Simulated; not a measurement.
# Phonons of Th₂Au

Level of theory: DFT, PBEsol, scalar-relativistic, no spin polarisation; plane waves to 420 eV with PAW datasets, Gaussian smearing of 0.15 eV; PAW files: the program's generated set soft_2.

```
CELL_PARAMETERS angstrom
-3.70985 3.70985 2.91336
3.70985 -3.70985 2.91336
3.70985 3.70985 -2.91336
ATOMIC_POSITIONS crystal
Th 0.15761 0.65761 0.81522
Th 0.65761 0.84239 0.50000
Th 0.84239 0.34239 0.18478
Th 0.34239 0.15761 0.50000
Au 0.75000 0.75000 0.00000
Au 0.25000 0.25000 0.00000
```

The chain of runs began from a cell as deposited in COD, expanded in volume.

Force constants come from finite displacements in a 2×2×2 supercell (the unit cell's 8×8×8 k-mesh, folded to it); the long-range dipole term is not included. Points in reciprocal vectors of this cell: Γ = (0.000, 0.000, 0.000), X = (0.000, 0.000, 0.500), M = (-0.500, 0.500, 0.500), Z = (0.404, 0.404, -0.404), Z0 = (-0.404, 0.596, 0.404), P = (0.250, 0.250, 0.250), N = (0.000, 0.500, 0.000).

Problem. Is the structure dynamically stable along this path, and where does the spectrum end?

Solution. Yes: no branch is imaginary beyond numerical noise. The highest frequency is 131 cm⁻¹, at Γ. Points that don't fit the supercell are interpolated.

Frequencies at the named points (cm⁻¹, imaginary ones negative):
| point | ω (cm⁻¹) |
| --- | --- |
| Γ | 0 0 0 44 44 61 63 63 68 68 79 83 95 98 98 114 114 131 |
| X | 38 41 43 44 51 69 72 73 74 75 77 80 81 93 96 101 118 128 |
| M | 46 46 51 55 55 62 69 70 77 77 78 78 82 85 102 102 117 122 |
| Z | 48 48 55 59 59 67 69 69 69 70 83 83 83 85 104 104 116 116 |
| Z0 | 48 48 55 59 59 67 69 69 69 70 83 83 83 85 104 104 116 116 |
| P | 49 49 50 50 59 59 63 63 80 80 91 91 101 101 104 104 105 105 |
| N | 42 42 49 49 63 63 69 69 81 81 85 85 93 93 104 104 112 112 |

Problem. What does the harmonic approximation give for the vibrational free energy, entropy and heat capacity?

Solution. Zero-point energy 14.1 meV/atom.
```
T (K)  F_vib (meV/atom)  S (J/K per mole of atoms)  C_V (J/K per mole of atoms)
  100               2.1                       25.6                         22.4
  200             -33.8                       41.9                         24.3
  300             -82.7                       51.8                         24.6
  400            -140.3                       58.9                         24.8
  500            -204.3                       64.5                         24.8
  600            -273.6                       69.0                         24.9
  700            -347.2                       72.8                         24.9
  800            -424.4                       76.2                         24.9
  900            -504.9                       79.1                         24.9
 1000            -588.3                       81.7                         24.9
```

The highest mode, 131 cm⁻¹, is worth 190 K. At 300 K the heat capacity has reached 99 % of the classical limit 3R = 24.9 J/K per mole of atoms, since all modes lie under k_BT.

The crystal is a metal or nearly so; low and unstable modes depend on mesh and smearing.

Cost: 41 min on 4 threads of Intel(R) Xeon(R) Platinum 8488C (Sapphire Rapids), with other jobs on the host, peak memory 7.2 GiB.

For elements this heavy, spin–orbit coupling would shift levels and gaps; it isn't included here.
